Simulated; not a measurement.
Relaxed-ion elastic tensor of AlPd (rock salt, Fm-3m) in GPa (Voigt order), the unnamed program at the PBEsol level (PAW); density 6.81 g/cm³, 16.27 Å³ per atom.

```tsv
	1	2	3	4	5	6
1	235	66.6	66.6	0.0	0.0	0.0
2	66.6	235	66.6	0.0	0.0	0.0
3	66.6	66.6	235	0.0	0.0	0.0
4	0.0	0.0	0.0	-16.9	0.0	0.0
5	0.0	0.0	0.0	0.0	-16.9	0.0
6	0.0	0.0	0.0	0.0	0.0	-16.9
```

Task: Is the crystal mechanically stable?

Result: No: the smallest eigenvalue of C is -16.9 GPa.

The start of the workflow was typed in or built on a structure type; neither database checked (COD, Materials Project) lists it. Its standing as an ambient phase is unchecked. Symmetry was held in the PBEsol relaxation. At this level the phase is mechanically unstable. The run is not spin-polarised. As this level gives no gap, shear constants depend on the k-mesh and smearing (Fermi–Dirac, 0.1 eV here).

Potentials: the earlier of the program's two PAW sets. The files were generated under PBE; for other functionals the program regenerates the frozen cores, and for LDA and PBEsol the local potential too.
